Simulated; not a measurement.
# Is this Cd₃Se stable against decomposition?

All numbers below come from DFT PBE, scalar-relativistic, plane waves, PAW. Settings: cutoff 420 eV, Γ-centred meshes spaced at most about 0.3 Å⁻¹, and about 0.25 Å⁻¹ or finer for metals (2π included), Gaussian smearing. No spin polarisation.

Formation energies are uncorrected and refer to the elements' standard structures at the same level.

These are static total energies at zero pressure. The reference form of Se is held partly by dispersion forces, which this level lacks.

The competitors are the elements and 2 reference phases of this chemical system (from databases or known types: CdSe, CdSe2), relaxed at the same level; other known phases may be missing.

The candidate was reached from: Tl3In type (Pm-3m).

```xyz
4
Lattice="4.5383 0.0000 0.0000 0.0000 4.5383 0.0000 0.0000 0.0000 4.5383" Properties=species:S:1:pos:R:3 pbc="T T T"
Cd    2.2692    2.2692    0.0000
Cd    2.2692    0.0000    2.2692
Cd    0.0000    2.2692    2.2692
Se    0.0000    0.0000    0.0000
```

Task: Is it stable, and against what?

Result: Not stable. Its formation energy is 0.018 eV/atom. The lowest competing mixture at this composition is this:

```
phase      space group             source  share of atoms  ΔE_f (eV/atom)
   Cd                -            element          0.5000         -0.0060
 CdSe  F-43m (No. 216)  Materials Project          0.5000          -0.633
```

The lowest database cell of Cd (-0.0060) lies slightly below the reference, hence the non-zero entry.

The mixture lies at -0.320 eV/atom, and the candidate lies 0.34 eV/atom above it. The candidate matches no cell in the subsets of the Crystallography Open Database and the Materials Project at hand. The margin is far too high for a likely synthesis.
